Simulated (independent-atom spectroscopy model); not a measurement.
Simulated: angle-resolved photoelectron peak ratio of a uniform film on a substrate, with effective attenuation lengths from TPP-2M inelastic mean free paths (nominal band gaps) corrected for elastic scattering by the single-scattering albedo, Dirac-Hartree-Slater cross sections, magic-angle geometry in the dipole approximation. Angles are from the surface normal. Film MoSe₂ (6.61 g/cm³) on InP (4.81 g/cm³), photon energy 1486.7 eV, peaks Mo 3p3/2 (film) and In 3d5/2 (substrate).

Attenuation lengths: 1.67 nm for the film peak in the film, 1.60 nm for the substrate peak in the film and 1.98 nm in the substrate.

Question: The model is R = R∞·[1 − exp(−d/(L_f cos θ))]/exp(−d/(L_s cos θ)), with L_f and L_s the lengths of the film and substrate peaks in the film, and R∞ = 0.3048 the ratio of the two bulk signals. How thick is the film?

| emission angle (°) | film/substrate ratio |
| --- | --- |
| 0 | 0.292 |
| 10 | 0.298 |
| 20 | 0.319 |
| 30 | 0.359 |
| 40 | 0.431 |
| 45 | 0.488 |
| 50 | 0.568 |
| 55 | 0.688 |

Answer: d = 1.1 nm. At normal emission 1 − exp(−d/L_f) = 0.483 and exp(−d/L_s) = 0.504, which gives R ≈ 0.292.
